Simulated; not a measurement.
The relaxed structure here is a generated cell of TiB2: the first start was made by placing the elements on the sites of a structure type, and the end was not matched to a known phase here, so it may be hypothetical. Known forms of TiB2 include space group No. 191.

The end point of a relaxation of TiB2. Space group Pmm2 (No. 25). These are r2SCAN (plane waves to 500 eV, PAW, scalar-relativistic) values and carry that method's errors.

```xyz
6
Lattice="2.8983 0.0000 0.0000 0.0000 2.9262 0.0000 0.0000 0.0000 7.5052" Properties=species:S:1:pos:R:3 pbc="T T T"
B      0.0000     0.0000     1.0694
Ti     1.4492     0.0000     2.9557
B      1.4492     1.4631     6.8098
B      0.0000     1.4631     1.9838
Ti     0.0000     1.4631     4.9753
B      1.4492     1.4631     0.9690
```

| Item | Result |
|---|---|
| Volume per atom | 10.61 Å³ |
| Density | 3.63 g/cm³ |
| Band gap | no gap (metallic) |
| Density of states at the Fermi level | about 0.45 states/eV/atom (0.05 eV Fermi–Dirac broadening, 16×16×6 k-mesh) |
| Shortest distances | B–B 1.66 Å; B–Ti 2.28 Å; Ti–Ti 2.88 Å |
| k-mesh | 16×16×6 |

Band energies at high-symmetry points (eV from the Fermi level; labels of this space group; no spin-orbit coupling), from −5 eV up to 1.9 eV:

```csv
point,energies
Γ,-4.82 -4.42 -3.66 -2.25 -1.82 -0.14 1.38 1.67 1.67
X,-3.53 -3.06 -2.98 -1.60 -0.89 -0.28 0.60 0.67 1.64 1.73
S,-4.89 -2.39 -1.91 -1.27 -1.08 -0.63 0.37 0.65
Y,-4.16 -2.50 -1.59 -1.26 -0.80 -0.61 0.54 0.57 1.13 1.21
Z,-4.82 -4.81 -4.42 -2.26 -1.56 -0.24 1.06 1.39 1.61
U,-3.83 -3.06 -2.02 -1.59 -1.12 -0.34 0.22 0.51 1.79
R,-2.28 -2.24 -1.33 -0.77 -0.21 0.14 1.61
T,-4.98 -3.55 -2.56 -2.52 -2.05 -0.46 0.50 0.54 0.56 1.18 1.78
```

The run was made without spin polarisation, so it does not test for magnetism.

The run could not lose the symmetry of its start: the end is stationary, and may be a saddle point rather than a minimum.

It was reached from a copy, with one Ti and one B atom swapped, of a P6/mmm (No. 191) cell (AFLOW prototype AB2_hP3_191_a_d (C32, as in AlB2)), against which it lies +1.44 eV/atom.
